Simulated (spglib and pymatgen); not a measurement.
Na2S in Fm-3m

Space group Fm-3m (No. 225); a = 6.4983 Å, b = 6.4983 Å, c = 6.4983 Å, α = 90.00°, β = 90.00°, γ = 90.00°

| atom | site | symmetry | x | y | z |
|---|---|---|---|---|---|
| Na | 8c | -43m | 0.2500 | 0.2500 | 0.2500 |
| S | 4a | m-3m | 0.0000 | 0.0000 | 0.0000 |

Q: Describe the stacking of atomic layers parallel to (211) and the surface mesh of an ideal cut.

A: Surface mesh 4.595 Å × 11.255 Å, angle 90.0°, area 51.72 Å². The stacking repeats (up to a lateral shift) every 1.326 Å. Layers (atoms within 0.1 Å grouped), per mesh:

| layer | height (Å) | atoms | formal charge | gap to next (Å) |
|---|---|---|---|---|
| 1 | 0.00 | S Na2 | 0 | 1.33 |

With formal charges Na +1, S -2: every layer is neutral, Tasker type I (non-polar).

Structure: Materials Project mp-648, relaxed with DFT. By spglib and pymatgen, symprec 0.01 Å.
